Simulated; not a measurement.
**Notes on K2ReC6**

```yaml
crystal:
  lattice:
    - [2.73474, 4.73671, 0.00000]
    - [-2.73474, 4.73671, 0.00000]
    - [0.00000, 0.00000, 4.26196]
  atoms:
    - { symbol: Re, position: [0.00000, 0.00000, 0.00000] }
    - { symbol: C, position: [0.32540, 0.83730, 0.22990] }
    - { symbol: C, position: [0.83730, 0.32540, 0.22990] }
    - { symbol: C, position: [0.83730, 0.83730, 0.22990] }
    - { symbol: C, position: [0.16270, 0.16270, 0.77010] }
    - { symbol: C, position: [0.16270, 0.67460, 0.77010] }
    - { symbol: C, position: [0.67460, 0.16270, 0.77010] }
    - { symbol: K, position: [0.33330, 0.33340, 0.29550] }
    - { symbol: K, position: [0.66670, 0.66660, 0.70450] }
```

The numbers come from plane-wave PAW DFT: PBEsol, no spin polarisation, 420 eV, 6×6×6 Γ-centred k points, cold occupations (width 0.2735 eV). Nothing was relaxed.

Formation energy: 2.96 eV an atom against the elements' usual phases (free molecules for gases, crystals otherwise, with no correction for O₂ or N₂), so at this geometry it isn't bound against them. Relaxing would lower it.
Forces: The largest is on C2 (and as large on other atoms): 4.90 eV/Å, components (3.66, 2.11, 2.48). It makes 178° with the line to a nearest neighbour, Re1 at 1.83 Å, pointing away from it.
Contacts: Re–C at 1.83 Å: least valence density 1.33 e/Å³ and ELF 0.52 there. K–C at 2.59 Å: least valence density 0.19 e/Å³ and ELF 0.09 there. These are pseudo-fields; inside the PAW spheres they differ from the all-electron ones.
Stress: The pressure is 33.8 GPa (compression positive), so with the atoms held at these fractions the cell would first expand; the forces are large, so a full relaxation may end otherwise. The principal stresses 26.4, 37.5, 37.5 GPa differ, so its shape would change too.
At the Fermi level: It is a metal, with about 4.2 states/eV a cell as the mean within 0.25 eV of the Fermi level, mostly C p (89 %).

Origin: a known structure type with other elements, at an estimated volume, so it need not be a known compound. Caveats: atoms or cell far from equilibrium; wide smearing.

Run time: the run behind this (9 atoms in its input) took 78 s (wall time) on one thread (processor not recorded). The program was a development build.
